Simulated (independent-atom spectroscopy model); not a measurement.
AlCo₃C: electron backscattering and penetration

Material: AlCo₃C, density 6.944 g/cm³ (from a DFT-relaxed cell). Simulated by single-scattering Monte Carlo in a thick homogeneous target (6000 tracks per energy, so values carry statistical noise): Dirac partial-wave elastic cross sections of free atoms and continuous slowing down by the Joy-Luo formula, without straggling or secondary electrons. Tracks are followed down to 3 % of the beam energy or 100 eV, whichever is larger.

Input settings:

```yaml
task: "sem"
elements: ["Al", "Co", "C"]
counts: [1, 3, 1]
density: 6.944   # g/cm^3
beam_energy: [7, 10, 20]   # keV
tilt: 0   # deg
```

Beam tilt 0° from the normal.

```
beam (keV)  backscatter coefficient  mean exit energy / beam energy  depth holding 99 % of tracks (nm)  median deposition depth (nm)  radius holding 90 % of exits (nm)
         7                     0.26                            0.67                                220                            75                                130
        10                     0.25                            0.66                                410                           130                                230
        20                     0.25                            0.66                               1300                           430                                770
```

Run: 1.3 s of CPU time on 1 thread of Intel(R) Xeon(R) Processor @ 2.60GHz (shared host), peak memory 0.87 GiB.
